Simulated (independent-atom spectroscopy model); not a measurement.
## Cr: photoelectron survey

Material: Cr, density 7.18 g/cm³ (nominal value). Simulated without chemical shifts from Dirac-Slater cross sections, dipole angular factors and TPP-2M paths; analyser transmission is flat. The TPP-2M gap parameter is set to 0, which shortens the paths if the solid is an insulator. Listed are full shells bound by more than 14 eV, with kinetic energy above 150 eV and area above 1 % of the strongest (a doublet is listed only if both partners pass the cuts on binding and kinetic energy, and then whole if its stronger partner passes 1 %); Auger lines and the 2s levels of N, O and F are left out, and shallow levels are bands in real solids.

Input settings:

```yaml
task: "xps"
elements: ["Cr"]
counts: [1]
density: 7.18   # g/cm^3
photon_energy: 1486.7   # eV
source_analyser_angle: 90   # deg
valence_electrons: 6
tpp_gap_parameter: 0.0   # eV
```

Conditions: photon energy 1486.7 eV, 90° between source and analyser.

```tsv
binding energy (eV)	assignment	relative intensity
42.2	Cr 3p	21.6
74.1	Cr 3s	12.0
574.1	Cr 2p3/2	100.0
583.8	Cr 2p1/2	51.3
696.0	Cr 2s	52.0
```
